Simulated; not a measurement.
A plane-wave DFT run (scalar-relativistic PAW potentials unless the input names others): input and command.

```yaml
crystal:
  lattice:
    - [2.0407147921, -3.0971771809, 0.0]
    - [2.0407147921, 3.0971771809, 0.0]
    - [0.0, 0.0, 6.1859776442]
  atoms:
    - { symbol: Mg, position: [0.0, 0.0, 0.0] }
    - { symbol: Sr, position: [0.5, 0.5, 0.5] }
basis:
  ecutwfc: 420
kpoints:
  mp_grid: { grid: [12, 12, 8] }
hamiltonian:
  xc: pbe
  hubbard: { sites: [{ species: Mg, l: p, u_eff: 20.0 }] }
scf:
  occupations: { method: gaussian, width: 0.1 }
  max_iter: 75
output:
  forces: true
  eigenvalues: true
  stress: true
```

```bash
dft run input.yaml --threads 1 --pin off --max-ram 1331MiB --backend cpu --events-out ev --progress --plain --runs-dir out
```

Abridged log:
```
Basis set: ecut = 420 eV, 1509 PW (Γ), exchange–correlation on 50×50×90 points (8 copies of the dense FFT grid, shifted against one another)
Bands: 14, of which v1, the nominal top of the filled ones, is band 10 counted from 1 (9 counted from 0)
Symmetry: 8 space group operations
k-points: 215 of 1152
SCF iter   1: F=—  HF=-5463.365128 eV  |F-HF|=—  |Δ(HF+E_count)|=         —  Δρ=3.43e-2  dr2=6.52e0  ethr=3.10e-3  ⟨swp⟩=7.6  Hψ=21877  notcnv=0
SCF iter   2: F=—  HF=-5462.502077 eV  |F-HF|=—  |Δ(HF+E_count)|=   8.63e-1  Δρ=2.37e-2  dr2=3.38e0  ethr=3.10e-3  ⟨swp⟩=2.8  Hψ=5841  notcnv=0
SCF iter   3: F=—  HF=-5461.527523 eV  |F-HF|=—  |Δ(HF+E_count)|=   9.75e-1  Δρ=6.64e-3  dr2=2.06e-1  ethr=3.10e-3  ⟨swp⟩=3.8  Hψ=6732  notcnv=0  defer=1
SCF iter   4: F=—  HF=-5461.477056 eV  |F-HF|=—  |Δ(HF+E_count)|=   5.05e-2  Δρ=3.05e-3  dr2=9.87e-3  ethr=1.03e-3  ⟨swp⟩=3.1  Hψ=5977  notcnv=0  defer=1
SCF iter   5: F=—  HF=-5461.480546 eV  |F-HF|=—  |Δ(HF+E_count)|=   3.49e-3  Δρ=9.79e-4  dr2=1.04e-3  ethr=4.93e-5  ⟨swp⟩=2.3  Hψ=5095  notcnv=0  defer=1
SCF iter   6: F=—  HF=-5461.480941 eV  |F-HF|=—  |Δ(HF+E_count)|=   3.95e-4  Δρ=2.26e-4  dr2=1.00e-4  ethr=5.20e-6  ⟨swp⟩=3.0  Hψ=4973  notcnv=0  defer=1
SCF iter   7: F=—  HF=-5461.480960 eV  |F-HF|=—  |Δ(HF+E_count)|=   1.86e-5  Δρ=7.05e-5  dr2=7.31e-6  ethr=5.00e-7  ⟨swp⟩=2.0  Hψ=3458  notcnv=0  defer=1
SCF iter   8: F=—  HF=-5461.480962 eV  |F-HF|=—  |Δ(HF+E_count)|=   2.37e-6  Δρ=1.37e-5  dr2=1.29e-7  ethr=3.65e-8  ⟨swp⟩=2.0  Hψ=4131  notcnv=0  defer=1
SCF iter   9: F=-5461.480962 eV  HF=-5461.480962 eV  |F-HF|=2.40e-9  |Δ(HF+E_count)|=   1.37e-7  Δρ=2.27e-6  dr2=4.72e-9  ethr=5.00e-10  ⟨swp⟩=7.8  Hψ=19492  notcnv=0
SCF 1 converged in 9 iterations: F = -5461.480962 eV  dr2 = 4.72e-9
SCF converged after 9 iterations
Free energy (F): -5461.480962 eV
Harris-Foulkes:  -5461.480962 eV  (|F-HF|=2.40e-9)
Internal energy: -5461.476928 eV  (E = F + TS)
E sigma→0 (E₀):  -5461.478945 eV
Entropy (-TS):   -0.004034 eV (-2.017 meV/atom)
Fermi energy:    7.267423 eV
--- Forces (eV/Å), atoms counted from 1 ---
  atom   1  Mg     0.00000000     0.00000000     0.00000000
  atom   2  Sr     0.00000000     0.00000000     0.00000000
--- Stress (GPa, compression-positive) ---
        8.802318       0.000000       0.000000
        0.000000      15.544406       0.000000
        0.000000       0.000000      11.682088
  P = ⅓ Tr σ = 12.0096 GPa (120.096 kbar)
Occupation matrices written to <dir>
```

**Question.** What is wrong with this input?

**Answer.** The fault is an enormous or negative U (hamiltonian.hubbard: not typed → {"sites": [{"species": "Mg", "l": "p", "u_eff": 20.0}]}, the first being the value of the sound run). Setting it back cures it. The run converged all the same, with an energy at zero smearing 3.1 eV/atom above the reference's (the Hamiltonian itself differs), pressure 12.01 GPa, largest force 0.000 eV/Å, no gap on the mesh, so convergence alone doesn't show that an input is right. A reference run from the same start on usual settings converged with pressure -0.51 GPa, largest force 0.000 eV/Å, no gap on the mesh.

Run times: of two timed runs behind this (inputs of 2 atoms), the shorter needed 28 s of wall time and the longer 38 s, on one thread (processor not recorded). For example: PBE single point, 28 s. The program was a development build.
